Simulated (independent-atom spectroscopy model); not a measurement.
Na₃FeO₃: neutron scattering length density

Material: Na₃FeO₃, density 3.054 g/cm³ (from a DFT-relaxed cell). Calculated from tabulated bound coherent scattering lengths (real part) and cross sections, with absorption scaled as 1/v; nuclear scattering only.

Input settings:

```yaml
task: "neutron"
elements: ["Na", "Fe", "O"]
counts: [3, 1, 3]
density: 3.054   # g/cm^3
wavelength: 4.0   # A
hydrogen: "none present"
```

Wavelength 4 Å.

- Scattering length density: 4.02 × 10⁻⁶ Å⁻²
- Critical q: 0.0142 Å⁻¹
- Absorption coefficient: 0.0982 cm⁻¹
- Incoherent coefficient: 0.0560 cm⁻¹
- N × coherent cross section (no crystal structure): 0.307 cm⁻¹
- 1/e length, absorption and incoherent: 64.8 mm
- X-ray scattering length density at Cu Kα (rₑNΣf₁, Henke): 24.7 × 10⁻⁶ Å⁻²
